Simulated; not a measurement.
Is this MnI₄ stable against decomposition?

These are results of DFT PBE, scalar-relativistic, plane waves, PAW, not measurements. All cells share a 420 eV cutoff and Γ-centred k meshes spaced about 0.3 Å⁻¹ or finer (0.25 for metals, 2π included). Spin is collinear.

The zero of energy is the elements' standard structures at the same level; no fitted shifts are applied.

Temperature and zero-point effects are left out. No dispersion correction is applied, so the spacing and binding between layers, chains or molecules are poorly described (MnI4 Cmmm, MnI2 P-3m1). These runs have no spin–orbit coupling, which can matter for I. No Hubbard U is applied to the 3d shell of Mn. The reference form of I is held partly by dispersion forces, which this level lacks. The magnetic state reached may not be the lowest.

The competitors are the elements and 1 reference phase of this chemical system (from databases or known types: MnI2), relaxed at the same level; other known phases may be missing.

The candidate was reached from: FeCl4 type (Cmmm).

```xyz
5
Lattice="4.5081 -5.9110 0.0000 4.5081 5.9110 0.0000 0.0000 0.0000 3.7512" Properties=species:S:1:pos:R:3 pbc="T T T"
Mn    4.5081    0.0000    1.8756
I     7.2384    0.0000    1.8756
I     4.5081   -1.9733    0.0000
I     4.5081    1.9733    0.0000
I     1.7779    0.0000    1.8756
```

Question: Where does it stand against these competitors?

Answer: Not stable. Its formation energy is -0.194 eV/atom. The lowest competing mixture at this composition is this:

```json
{"phase": "I", "space group": "-", "source": "element", "share of atoms": "0.4000", "ΔE_f (eV/atom)": "-0.0001"}
{"phase": "MnI2", "space group": "P-3m1 (No. 164)", "source": "COD", "share of atoms": "0.6000", "ΔE_f (eV/atom)": "-0.431"}
```

The lowest database cell of I (-0.0001) lies slightly below the reference, hence the non-zero entry.

The mixture lies at -0.259 eV/atom, and the candidate lies 65 meV/atom above it. The candidate matches no cell in the subsets of the Crystallography Open Database and the Materials Project at hand. It is metastable at best. Phonons aren't part of this comparison. It carries parallel moments up to 3.5 μB.
